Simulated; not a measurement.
Input:

Input:
```yaml
crystal:
  lattice:
    - [-3.3179571606, 3.3179571606, 2.8555053854]
    - [3.3179571606, -3.3179571606, 2.8555053854]
    - [3.3179571606, 3.3179571606, -2.8555053854]
  atoms:
    - { symbol: Sb, position: [0.6529173237, 0.1529173237, 0.8058346473] }
    - { symbol: Sb, position: [0.1529173237, 0.3470826763, 0.5] }
    - { symbol: Sb, position: [0.3470826763, 0.8470826763, 0.1941653527] }
    - { symbol: Sb, position: [0.8470826763, 0.6529173237, 0.5] }
    - { symbol: Ti, position: [0.25, 0.25, 0.0] }
    - { symbol: Ti, position: [0.75, 0.75, 0.0] }
kpoints:
  mp_grid: { grid: [10, 10, 10] }
  band_path:
    path:
      - [[0.0, 0.0, 0.0], [0.0, 0.0, 0.5], [-0.5, 0.5, 0.5], [0.0, 0.0, 0.0], [0.4351673567, 0.4351673567, -0.4351673567]]  # Γ-X-M-Γ-Z
      - [[-0.4351673567, 0.5648326433, 0.4351673567], [-0.5, 0.5, 0.5]]  # Z_0-M
      - [[0.0, 0.0, 0.5], [0.25, 0.25, 0.25], [0.0, 0.5, 0.0], [0.0, 0.0, 0.0]]  # X-P-N-Γ
    npoints: 14
basis: { xc_grid: 2 }
hamiltonian:
  xc: pbesol
  pseudopotentials: { kind: paw }
scf:
  n_extra_bands: 12
  convergence: { dr2_threshold: 0.0000000001 }
  occupations: { method: gaussian, width: 0.05 }
checkpoint: { write: metal.run }
output:
  forces: true
  stress: true
  eigenvalues: true
  cutoff_correction: 700 eV
  dos:
    e_range: [-15.0, 12.0]
    de: 0.05
    nscf_kmesh: { grid: [14, 14, 14] }
    projected: { site_lists: { cell: [Sb, Ti] } }
```

Output (shortened):

```
Pseudopotential: Sb, paw, valence charge 15
Pseudopotential: Ti, paw, valence charge 12
Functional definition: PBEsol
Crystal: 6 atoms, lattice volume = 125.743 Å³
Basis set: ecut = 420 eV, 2497 PW (Γ), exchange–correlation on 80×80×80 points (8 copies of the dense FFT grid, shifted against one another)
Bands: 54, of which v1, the nominal top of the filled ones, is band 42 counted from 1 (41 counted from 0)
Symmetry: 16 space group operations
Space group: I4/mcm (ITA 140), of the structure as read, at distance tolerance 5.0e-5 Å
k-points: 102 of 1000
SCF iter   1: F=—  HF=-30582.964902 eV  |F-HF|=—  |Δ(HF+E_count)|=         —  Δρ=5.20e-3  dr2=1.55e-2  ethr=1.77e-3  ⟨swp⟩=6.4  Hψ=24023  notcnv=0  defer=12
preconditioner: auto → Resta (q_TF=auto, 2.551 Å⁻¹)
SCF iter   2: F=—  HF=-30582.961651 eV  |F-HF|=—  |Δ(HF+E_count)|=   3.25e-3  Δρ=2.65e-3  dr2=3.95e-3  ethr=1.84e-5  ⟨swp⟩=3.0  Hψ=11220  notcnv=0  defer=459
SCF iter   3: F=—  HF=-30582.961465 eV  |F-HF|=—  |Δ(HF+E_count)|=   1.86e-4  Δρ=4.35e-4  dr2=1.50e-4  ethr=4.70e-6  ⟨swp⟩=2.0  Hψ=9180  notcnv=0  defer=459
SCF iter   4: F=—  HF=-30582.961466 eV  |F-HF|=—  |Δ(HF+E_count)|=   1.13e-6  Δρ=5.26e-5  dr2=4.07e-6  ethr=1.78e-7  ⟨swp⟩=2.0  Hψ=6069  notcnv=0  defer=459
SCF iter   5: F=—  HF=-30582.961466 eV  |F-HF|=—  |Δ(HF+E_count)|=   6.16e-8  Δρ=1.10e-5  dr2=1.03e-7  ethr=4.85e-9  ⟨swp⟩=2.0  Hψ=6429  notcnv=0  defer=459
SCF iter   6: F=—  HF=-30582.961466 eV  |F-HF|=—  |Δ(HF+E_count)|=   4.79e-8  Δρ=2.79e-6  dr2=9.75e-9  ethr=1.22e-10  ⟨swp⟩=2.0  Hψ=9298  notcnv=0  defer=459
SCF iter   7: F=—  HF=-30582.961466 eV  |F-HF|=—  |Δ(HF+E_count)|=  3.02e-10  Δρ=8.14e-7  dr2=7.44e-10  ethr=1.16e-11  ⟨swp⟩=2.0  Hψ=8447  notcnv=0  defer=459
SCF iter   8: F=-30582.961466 eV  HF=-30582.961466 eV  |F-HF|=1.46e-11  |Δ(HF+E_count)|=  2.11e-10  Δρ=1.32e-7  dr2=1.86e-11  ethr=1.00e-12  ⟨swp⟩=9.1  Hψ=21463  notcnv=0
SCF 1 converged in 8 iterations: F = -30582.961466 eV  dr2 = 1.86e-11
NSCF: frozen V_eff on 115 k-points
NSCF: frozen V_eff on 244 k-points
SCF converged after 8 iterations
Free energy (F): -30582.961466 eV
Harris-Foulkes:  -30582.961466 eV  (|F-HF|=1.46e-11)
Internal energy: -30582.960660 eV  (E = F + TS)
E sigma→0 (E₀):  -30582.961063 eV
Entropy (-TS):   -0.000806 eV (-0.134 meV/atom)
Estimated correction to a cutoff of 700 eV: -0.008863 eV
Fermi energy:    13.997373 eV
--- Per-component energies (eV) ---
  E_band       = -739.180539
  E_kinetic    = 1385.201650
  E_local      = -6925.650345  (includes V_loc(G=0)·N_el)
  E_nonlocal   = 1481.515300
  E_hartree    = 3142.568478
  E_xc         = -748.927440
  E_vxc        = -637.161225  (∫ρ·V_xc dr)
  E_paw        = -20050.054741  (= ΣΔE_a)
  E_vpaw       = -2328.222964  (= ΣTr[D̂ρ^β])
  E_aug_tail   = 0.000226  (compensation charges beyond the density's cutoff)
  E_ewald      = -8869.219982
  E_core_change = 1.606197  (= ΣΔE_core)
  E_smearing   = -0.000806  (= −TS)
  E_closure    =  0.000000  (closes the sum)
  Σ components = -30582.961466   (vs F -30582.961466, Δ=0.00e0)
  [band-id]    e_kinetic+e_local+e_nonlocal+2·e_hartree+e_vxc+e_vpaw+e_augmentation_tail = -739.180403   (vs E_band -739.180539, Δ=1.35e-4)
--- Forces (eV/Å), atoms counted from 1 ---
  atom   1  Sb     0.00019485     0.00019485     0.00000000
  atom   2  Sb    -0.00019485     0.00019485     0.00000000
  atom   3  Sb    -0.00019485    -0.00019485     0.00000000
  atom   4  Sb     0.00019485    -0.00019485     0.00000000
  atom   5  Ti     0.00000000     0.00000000     0.00000000
  atom   6  Ti     0.00000000     0.00000000     0.00000000
  max |Σ_I F_I| component: 4.12e-17 eV/Å
--- Stress (GPa, compression-positive) ---
       -0.000801       0.000000       0.000000
        0.000000      -0.000801       0.000000
        0.000000       0.000000      -0.001388
  P = ⅓ Tr σ = -0.0010 GPa (-0.010 kbar)
--- Band table (eV; the first three rows and the last of 102) ---
  k-point 0: bands = ["-42.7241", "-42.6719", "-19.2653", "-19.1662", "-19.1662", "-19.1131", "-19.1131", "-18.8289", "-15.0910", "-15.0840", "-15.0406", "-14.9971", "-14.9971", "-14.9961", "-14.9961", "-14.9889", "-14.9790", "-14.9500", "-14.9411", …
  k-point 1: bands = ["-42.7241", "-42.6719", "-19.2655", "-19.1666", "-19.1660", "-19.1134", "-19.1130", "-18.8290", "-15.0917", "-15.0847", "-15.0429", "-15.0005", "-14.9974", "-14.9954", "-14.9951", "-14.9835", "-14.9776", "-14.9500", "-14.9419", …
  k-point 2: bands = ["-42.7241", "-42.6719", "-19.2660", "-19.1676", "-19.1656", "-19.1143", "-19.1127", "-18.8293", "-15.0940", "-15.0858", "-15.0487", "-15.0038", "-14.9981", "-14.9940", "-14.9934", "-14.9759", "-14.9737", "-14.9519", "-14.9441", …
  k-point 101: bands = ["-42.7239", "-42.6719", "-19.2693", "-19.1685", "-19.1685", "-19.1152", "-19.1152", "-18.8313", "-15.1029", "-15.0970", "-15.0702", "-15.0402", "-14.9821", "-14.9821", "-14.9704", "-14.9704", "-14.9557", "-14.9557", "-14.9552", …
```

Cost: roughly 110 core-seconds on shared cores.

The workflow started from an entry of the Crystallography Open Database (COD, 293 K). Whether it is the stable phase at ambient conditions was not checked. The PBEsol relaxation kept the symmetry of its start; of distortions, only those at the zone centre were tested. No spin polarisation was allowed. Scalar-relativistic: spin–orbit coupling is off unless named, which matters more the heavier the elements.

Potentials: the later of the program's two PAW sets.

The program is a plane-wave DFT code.
